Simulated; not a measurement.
Formation energy of AcS in the CsCl-type structure

Method: PBE, scalar-relativistic; no spin polarisation; PAW, 600 eV, Γ-centred 10×10×10 mesh, 0.05 eV Gaussian smearing. The datasets are the program's generated set soft_2.

The cell came from substitution into a structure type; whether the compound takes it is for experiment to say.

It takes space group Pm-3m (No. 221, cubic). The conventional cell has a = 3.713 Å, b = 3.713 Å, c = 3.713 Å, α = 90.00°, β = 90.00°, γ = 90.00°. Ac (site symmetry m-3m) has 8 S at 3.22 Å as nearest neighbours. S (site symmetry m-3m) has 8 Ac at 3.22 Å as nearest neighbours. (Neighbours are counted to 15 % beyond the shortest distance.)

The elements were computed in their standard states with the same datasets, cutoff and functional (metals past bismuth relaxed, though not below 94.5 % of their measured volumes, the rest of the way estimated from pressure and bulk modulus). Absolute energies hang on the potentials; compare differences alone.

Energy of the relaxed cell (2 atoms, smearing extrapolated to zero): -16940.029 eV. Elements, in eV/atom: Ac -16034.583, S -902.060.

**Question.** What is the formation energy?

**Answer.** [-16940.029 − (1 × -16034.583 + 1 × -902.060)] / 2 = -1.69 eV/atom, or -163 kJ per mole of atoms.

The value is for 0 K, without zero-point energy. Uncorrected semilocal values for oxides, chalcogenides and halides often miss by tenths of an eV an atom. A negative value shows stability against the elements alone, not against other compounds or structures.

The calculation's cell holds 27 valence electrons, an odd number. Without magnetic order each band takes two, so one stays part-filled and the crystal must be a metal. A formal count (Ac³⁺, S²⁻) leaves 1 electron a formula unit beyond the anions' closed shells. It goes into the bands above the anion p states, which fits the metal found.

For elements this heavy, spin–orbit coupling would shift levels and gaps; it isn't included here. Spin polarisation wasn't tried.

Cost: 8 of the runs behind this (PBE single point; inputs of 2 atoms) needed 6.2 to 40 s of wall time each (median 8.1 s), on 2 threads (processor not recorded). The program was a development build.
